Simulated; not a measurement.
Q: Each is relaxed and computed with DFT-PBEsol with PAW potentials. Which is the only metal?
(A) NiO, nearly rock salt
(B) MgO, CsCl type
(C) NiSb, CsCl type
(D) CaO, CsCl type

A: C, NiSb, CsCl type. NiSb: metal; NiO: gap 0.73 eV (indirect); MgO: gap 2.47 eV (indirect); CaO: gap 2.69 eV (indirect). Spin orders computed, not proven ground states: NiO, nearly rock salt antiferromagnetic. Constructed cells (a structure type filled with these elements, in neither database checked): NiSb, CsCl type. Not the usual ambient phase: MgO, CsCl type; CaO, CsCl type. Began spin-polarised and lost the moments: NiSb, CsCl type. Unstable at this level: MgO, CsCl type; CaO, CsCl type. All cells were relaxed under the symmetry of their starts (and spin orders); stability against distortions was not tested throughout. No Hubbard U is applied. Scalar-relativistic: spin–orbit coupling is off unless named, which matters more the heavier the elements.

Potentials: the earlier of the program's two PAW sets. The files were generated under PBE; for other functionals the program regenerates the frozen cores, and for LDA and PBEsol the local potential too.
